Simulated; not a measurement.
Total density of states per atom from the unnamed program at the PBEsol level (PAW), in 0.25 eV bins, energy from the valence-band maximum:

(E (eV), states/eV/atom): (-7.85, 0.00); (-7.60, 0.00); (-7.35, 0.00); (-7.10, 0.00); (-6.85, 0.00); (-6.60, 0.00); (-6.35, 0.11); (-6.10, 0.19); (-5.85, 0.36); (-5.60, 0.44); (-5.35, 0.51); (-5.10, 0.46); (-4.85, 0.41); (-4.60, 0.49); (-4.35, 0.36); (-4.10, 0.23); (-3.85, 0.37); (-3.60, 0.42); (-3.35, 0.36); (-3.10, 0.40); (-2.85, 0.49); (-2.60, 0.52); (-2.35, 0.59); (-2.10, 0.68); (-1.85, 0.70); (-1.60, 0.78); (-1.35, 0.96); (-1.10, 1.04); (-0.85, 0.57); (-0.60, 0.33); (-0.35, 0.18); (-0.10, 0.08); (0.15, 0.00); (0.40, 0.00); (0.65, 0.00); (0.90, 0.00); (1.15, 0.00); (1.40, 0.00); (1.65, 0.00); (1.90, 0.00); (2.15, 0.00); (2.40, 0.00); (2.65, 0.00); (2.90, 0.00); (3.15, 0.00); (3.40, 0.00); (3.65, 0.01); (3.90, 0.01); (4.15, 0.02); (4.40, 0.05); (4.65, 0.11); (4.90, 0.19); (5.15, 0.42); (5.40, 0.44); (5.65, 0.50); (5.90, 0.50); (6.15, 0.40); (6.40, 0.39); (6.65, 0.35); (6.90, 0.28); (7.15, 0.24); (7.40, 0.26); (7.65, 0.40); (7.90, 0.30); (8.15, 0.16)

Q: Which compound is it?
A) Al3GaN4, P3m1 (Pearson symbol hP8)
B) ZnGaNO, P3m1 (Ga on 1b, N on 1b, Zn on 1c, O on 1c)
C) Al, bcc (W type)
D) Al, hcp (Mg type)

A: A, Al3GaN4, P3m1 (Pearson symbol hP8). Top 1 eV of the valence band: N 2p 91 %. Bottom 1 eV of the conduction band: N 2s 40 %, Ga 4s 17 %, Al 3s 15 %, N 2p 15 %, Al 3p 8 %. Projections are on Löwdin-orthogonalised atomic valence shells; empty p or d shells of many metals are not among them.

The start of the workflow was typed in or built on a structure type; neither database checked (COD, Materials Project) lists it. Whether it is the stable phase at ambient conditions was not checked. The PBEsol relaxation kept the symmetry of its start; whether a distortion lowers the energy is not shown. Spin–orbit coupling is left out wherever it is not named.

Potentials: the earlier of the program's two PAW sets. The files were generated under PBE; for other functionals the program regenerates the frozen cores, and for LDA and PBEsol the local potential too.
